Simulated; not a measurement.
A starting guess for Bi:

```xyz
1
Lattice="3.2901 0.0000 0.0000 0.0000 3.2901 0.0000 0.0000 0.0000 3.2901" Properties=species:S:1:pos:R:3 pbc="T T T"
Bi     0.0000     0.0000     0.0000
```

Problem. What pressure does the unnamed program at the r²SCAN level (PAW) find here?

Solution. -1.6 GPa.

Problem. Cell and atoms are relaxed under the start's symmetry. What changes?

Solution. The volume shrinks by 3.4 % and the energy changes by -6 meV/atom; space group Pm-3m. Structure at the end of this first relaxation, on a coarse k-mesh:
```xyz
1
Lattice="3.2522 0.0000 0.0000 0.0000 3.2522 0.0000 0.0000 0.0000 3.2522" Properties=species:S:1:pos:R:3 pbc="T T T"
Bi     0.0000     0.0000     0.0000
```

The cell is a constructed one: a structure type filled with these elements; neither database checked (COD, Materials Project) lists it. It is not the phase usual at ambient conditions (space group No. 166). The cell was relaxed with r²SCAN under the symmetry of its start; whether a distortion lowers the energy is not shown. Scalar-relativistic: spin–orbit coupling is off unless named, which matters more the heavier the elements.

Potentials: the later of the program's two PAW sets.
